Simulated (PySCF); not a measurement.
A molecule has these computed properties:

| Item | Value |
|---|---|
| dipole moment (CAM-B3LYP/def2-TZVPD, PySCF; gas phase, geometry B3LYP-D3(BJ)/def2-TZVP) | 2.02 D |
| orbital gap (CAM-B3LYP/def2-TZVPD, PySCF; gas phase, geometry B3LYP-D3(BJ)/def2-TZVP) | 6.22 eV |
| mean static polarisability (M06-2X/def2-TZVPD, PySCF; gas phase, geometry B3LYP-D3(BJ)/def2-TZVP) | 55.6 bohr³ |
| mean static polarisability (CAM-B3LYP/def2-TZVPD, PySCF; gas phase, geometry B3LYP-D3(BJ)/def2-TZVP) | 56.1 bohr³ |
| highest occupied level (M06-2X/def2-TZVPD, PySCF; gas phase, geometry B3LYP-D3(BJ)/def2-TZVP) | -7.84 eV |
| orbital gap (M06-2X/def2-TZVPD, PySCF; gas phase, geometry B3LYP-D3(BJ)/def2-TZVP) | 6.05 eV |
| dipole moment (M06-2X/def2-TZVPD, PySCF; gas phase, geometry B3LYP-D3(BJ)/def2-TZVP) | 2.11 D |
| highest occupied level (CAM-B3LYP/def2-TZVPD, PySCF; gas phase, geometry B3LYP-D3(BJ)/def2-TZVP) | -7.96 eV |

**Question.** Identify it.
(A) ClI (SMILES ClI)
(B) F3Te (SMILES F[Te](F)F, multiplicity 2)
(C) HClTe (SMILES Cl[TeH])
(D) HFTe (SMILES F[TeH])

**Answer.** C, HClTe (SMILES Cl[TeH]). The others differ: HFTe (SMILES F[TeH]) has mean static polarisability 40.9 bohr³ (CAM-B3LYP/def2-TZVPD, PySCF; gas phase, geometry r2SCAN-D4/def2-TZVP) and dipole moment 2.30 D (CAM-B3LYP/def2-TZVPD, PySCF; gas phase, geometry r2SCAN-D4/def2-TZVP); F3Te (SMILES F[Te](F)F, multiplicity 2) has mean static polarisability 40.0 bohr³ (CAM-B3LYP/def2-TZVPD, PySCF; gas phase, geometry B3LYP-D3(BJ)/def2-SVP) and dipole moment 2.59 D (CAM-B3LYP/def2-TZVPD, PySCF; gas phase, geometry B3LYP-D3(BJ)/def2-SVP); ClI (SMILES ClI) has dipole moment 1.28 D (CAM-B3LYP/def2-TZVPD, PySCF) and highest occupied level -9.18 eV (CAM-B3LYP/def2-TZVPD, PySCF).
